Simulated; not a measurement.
Relaxed-ion elastic tensor of Ga in space group P6/mmm (No. 191; Ga on 2c) in GPa (Voigt order), PBEsol (plane waves, PAW); density 5.20 g/cm³, 22.27 Å³ per atom.

```
 84.0   46.8   12.7    0.0    0.0    0.0
 46.8   84.0   12.7    0.0    0.0    0.0
 12.7   12.7    115    0.0    0.0    0.0
  0.0    0.0    0.0  -13.9    0.0    0.0
  0.0    0.0    0.0    0.0  -13.9    0.0
  0.0    0.0    0.0    0.0    0.0   18.6
```

Question: Is the crystal mechanically stable?

Answer: No: the smallest eigenvalue of C is -13.9 GPa.

A made-up cell: these elements were put on the sites of a structure type; neither database checked (COD, Materials Project) lists it. It is not the phase usual at ambient conditions (space group No. 64). Symmetry was held in the PBEsol relaxation. At this level the phase is dynamically unstable (imaginary phonons). As this level gives no gap, shear constants depend on the k-mesh and smearing (Fermi–Dirac, 0.1 eV here).

Potentials: the earlier of the program's two PAW sets. The files were generated under PBE; for other functionals the program regenerates the frozen cores, and for LDA and PBEsol the local potential too.
